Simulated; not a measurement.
MgZrC and its competing phases

These are results of DFT PBE, scalar-relativistic, plane waves, PAW, not measurements. Settings: cutoff 420 eV, Γ-centred meshes spaced at most about 0.3 Å⁻¹, and about 0.25 Å⁻¹ or finer for metals (2π included), Gaussian smearing. No spin polarisation.

Energies over the elements count from the elements' standard structures at the same level, with no fitted energy shifts.

All energies are static (0 K, no zero-point motion). The reference form of C is held partly by dispersion forces, which this level lacks.

The competitors are the elements and 6 reference phases of this chemical system (from databases or known types: Mg2C3, MgZr, MgZr2, MgZr3, Zr10C9, ZrC), relaxed at the same level; other known phases may be missing.

The candidate was reached from: TmCoC type (Pmmm), changed on relaxing.

```cif
data_structure
_symmetry_space_group_name_H-M 'P4/mmm'
_symmetry_Int_Tables_number 123
_cell_length_a 3.2730
_cell_length_b 3.2730
_cell_length_c 4.5063
_cell_angle_alpha 90.000
_cell_angle_beta 90.000
_cell_angle_gamma 90.000
_cell_volume 48.27
loop_
_atom_site_label
_atom_site_type_symbol
_atom_site_symmetry_multiplicity
_atom_site_Wyckoff_symbol
_atom_site_fract_x
_atom_site_fract_y
_atom_site_fract_z
_atom_site_occupancy
Mg1 Mg 1 d 0.50000 0.50000 0.50000 1
Zr1 Zr 1 a 0.00000 0.00000 0.00000 1
C1 C 1 c 0.50000 0.50000 0.00000 1
```

The lowest competing mixture at this composition:

```tsv
phase	space group	source	share of atoms	ΔE_f (eV/atom)
Mg	-	element	0.3333	-0.0019
ZrC	Fm-3m (No. 225)	textbook type	0.6667	-0.858
```

The lowest database cell of Mg (-0.0019) lies slightly below the reference, hence the non-zero entry.

**Question.** What are the hull's energy here, the candidate's formation energy and its margin?

**Answer.** The hull lies at -0.573 eV/atom, the weighted sum of the last column. The candidate has -0.316 eV/atom, which is 0.26 eV/atom above it. The candidate matches no cell in the subsets of the Crystallography Open Database and the Materials Project at hand. A phase this far over the hull is unlikely to be made.
